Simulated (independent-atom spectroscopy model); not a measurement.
# Data sheet for EuAsPt from an independent-atom model

Density 10.473 g/cm³ (from a DFT-relaxed cell); formula mass 422 g/mol; mass fractions Eu 36.0 %, As 17.8 %, Pt 46.2 %.

**Photoelectron survey.** Peak areas are calculated for a homogeneous solid (computed cross sections, dipole angular factors, TPP-2M paths, tabulated binding energies of the elements, no chemical shifts). The TPP-2M gap parameter is set to 0, which shortens the paths if the solid is an insulator. At this photon energy non-dipole terms are ignored and TPP-2M is extrapolated. Listed are full shells bound by more than 14 eV, with kinetic energy above 150 eV and area above 1 % of the strongest (a doublet is listed only if both partners pass the cuts on binding and kinetic energy, and then whole if its stronger partner passes 1 %); Auger lines and the 2s levels of N, O and F are left out, and shallow levels are bands in real solids.

Conditions: photon energy 2984.3 eV, 90° between source and analyser.

```csv
binding energy (eV),assignment,relative intensity
22.0,Eu 5p,3.6
32.0,Eu 5s,1.4
41.7,As 3d,2.2
51.7,Pt 5p3/2,5.3
65.3,Pt 5p1/2,2.7
71.2,Pt 4f7/2,12.3
74.5,Pt 4f5/2,9.8
101.7,Pt 5s,2.6
127.7,Eu 4d5/2,15.2
133.0,Eu 4d3/2,10.9
141.2,As 3p3/2,7.5
146.2,As 3p1/2,4.0
204.7,As 3s,6.0
257.0,Eu 4p3/2,16.5
284.0,Eu 4p1/2,8.4
314.6,Pt 4d5/2,38.8
331.6,Pt 4d3/2,27.9
360.0,Eu 4s,7.4
519.4,Pt 4p3/2,27.6
609.1,Pt 4p1/2,12.4
725.4,Pt 4s,10.0
1127.5,Eu 3d5/2,67.9
1158.6,Eu 3d3/2,48.0
1323.6,As 2p3/2,42.7
1359.1,As 2p1/2,22.2
1481.0,Eu 3p3/2,46.3
1527.0,As 2s,21.7
1614.0,Eu 3p1/2,21.2
1800.0,Eu 3s,14.5
2122.0,Pt 3d5/2,100.0
2202.0,Pt 3d3/2,64.9
```

**Photon attenuation.** Computed as the mass-weighted sum of elemental attenuation coefficients from the Elam tables.

| hν (keV) | μ/ρ (cm²/g) | half-value layer (mm) | photo (%) | coherent (%) | incoherent (%) |
| --- | --- | --- | --- | --- | --- |
| 7.35 | 260.6 | 0.00254 | 98.1 | 1.9 | 0.0 |
| 30 | 20.08 | 0.0330 | 94.5 | 5.1 | 0.5 |
| 51.1 | 9.943 | 0.0666 | 94.4 | 4.6 | 1.1 |
| 100 | 3.509 | 0.189 | 92.6 | 4.3 | 3.0 |
| 140.5 | 1.492 | 0.444 | 87.6 | 5.6 | 6.9 |
| 300 | 0.2737 | 2.42 | 61.4 | 7.6 | 30.9 |
| 356 | 0.2028 | 3.26 | 53.1 | 7.5 | 39.4 |
| 511 | 0.1214 | 5.45 | 36.1 | 6.2 | 57.6 |
| 522 | 0.1183 | 5.59 | 35.2 | 6.1 | 58.6 |
| 661.7 | 0.09150 | 7.23 | 26.2 | 5.0 | 68.7 |

**X-ray fluorescence.** Calculated with the Sherman equation for a thick sample under monochromatic light: primary fluorescence only, ideal detector. Only a fixed set of main lines is modelled (Kα, Kβ; from Sc Lℓ, Lη, Lα, Lβ1-4,6,15, Lγ1-3; from Gd Mα and Mβ, which are rough), and Siegbahn partners within 80 eV are merged at their weighted mean. Lines under 1 keV or 0.3 % are left out.

Conditions: 40 keV photons, incidence 45°, take-off 45° from the surface.

```
energy (keV)  assignment  relative intensity  depth (μm)
       2.050    Pt Mα1,2                 1.2        0.32
       2.127       Pt Mβ                0.65        0.34
       5.843    Eu Lα1,2                 8.7         2.1
       6.438      Eu Lβ4                 2.1         2.6
       6.457      Eu Lβ1                 7.3         2.6
       6.571      Eu Lβ3                 3.2         2.7
       6.844   Eu Lβ2,15                 2.2         3.0
       7.484      Eu Lγ1                 1.2         2.6
       7.784    Eu Lγ2,3                 1.2         2.4
       8.266       Pt Lℓ                 3.2         2.6
       9.362      Pt Lα2                 8.9         3.5
       9.443      Pt Lα1                79.8         3.6
       9.975       Pt Lη                 1.6         4.1
      10.532    As Kα1,2               100.0         4.7
      10.840      Pt Lβ6                 1.5         5.0
      10.854      Pt Lβ4                12.2         5.0
      11.071      Pt Lβ1                74.2         5.3
      11.235      Pt Lβ3                15.5         5.5
      11.248   Pt Lβ2,15                25.0         5.5
      11.724    As Kβ1,3                12.9         4.1
      11.864      As Kβ2                0.49         4.3
      12.942      Pt Lγ1                12.4         4.5
      13.273      Pt Lγ2                 2.9         4.8
      13.361      Pt Lγ3                 3.2         4.2
```

The depth is the 1/e sampling depth of each line in this geometry.

**Electron mean free paths.** Computed with TPP-2M (inelastic) and free-atom Dirac partial waves (elastic, transport); the effective attenuation length for overlayers is L = λ(1 − 0.738 ω) with albedo ω = λ/(λ + λ_tr). The TPP-2M gap parameter is set to 0, which shortens the paths if the solid is an insulator. Both formulas are extrapolated above 2 keV.

TPP-2M valence count per formula unit: 23; free-electron plasmon energy 21.8 eV.

```tsv
energy (eV)	inelastic λ (nm)	elastic (nm)	transport (nm)	albedo	attenuation length (nm)
100	0.479	0.262	1.38	0.258	0.388
1000	1.71	0.860	3.87	0.307	1.32
1200	1.96	0.944	4.68	0.295	1.53
2000	2.90	1.23	8.23	0.261	2.34
4240	5.30	1.85	21.7	0.196	4.53
4510	5.58	1.92	23.6	0.191	4.79
8000	8.96	2.68	53.0	0.145	8.00
10000	10.8	3.05	72.8	0.129	9.78
```
